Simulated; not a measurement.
CaTiO3:
Space group R3c, hexagonal axes (No. 161); a = b = 5.399 Å, c = 13.328 Å, α = β = 90.00°, γ = 120.00°

| atom | site | symmetry | x | y | z |
|---|---|---|---|---|---|
| Ca | 6a | 3. | 0.0000 | 0.0000 | 0.2761 |
| Ti | 6a | 3. | 0.0000 | 0.0000 | 0.0162 |
| O | 18b | 1 | 0.0969 | 0.3375 | 0.0860 |
(The calculation used a cell of 10 atoms; values per cell refer to that cell.)

Relaxed with PBEsol.

Problem. Give the optical modes at the zone centre with their infrared activity from DFPT, the unnamed program at the PBEsol level (PAW).

Solution. Transverse frequencies, without the LO–TO term; a row sums one degenerate level.

```
ω (cm⁻¹)  degeneracy  IR ((D/Å)²/amu)     activity  symmetry
--------  ----------  ---------------  -----------  --------
112                2            18.90           IR         E
161                1            27.15           IR        A1
170                1             0.00  IR-inactive        A2
212                2            67.14           IR         E
230                2            37.79           IR         E
242                2            60.59           IR         E
260                1            31.57           IR        A1
290                1            24.16           IR        A1
292                2            42.03           IR         E
333                1             0.00  IR-inactive        A2
365                2             8.75           IR         E
413                1             0.00  IR-inactive        A2
429                1             0.00  IR-inactive        A2
449                2             0.42           IR         E
545                2            60.79           IR         E
550                1            35.90           IR        A1
579                2             3.06           IR         E
815                1             0.00  IR-inactive        A2
```

Problem. How high does the top mode go among those that the LO–TO term moves?

Solution. 785 cm⁻¹ for q along x, 785 cm⁻¹ for q along y, 762 cm⁻¹ for q along z.

The start of the workflow was typed in or built on a structure type; neither database checked (COD, Materials Project) lists it. COD files the formula under space group No. 11, 62, 65, 140, 221. Its standing as an ambient phase is unchecked. The PBEsol relaxation kept the symmetry of its start; whether a distortion lowers the energy is not shown. The workflow began spin-polarised and lost its moments.

Potentials: the earlier of the program's two PAW sets. The files were generated under PBE; for other functionals the program regenerates the frozen cores, and for LDA and PBEsol the local potential too.
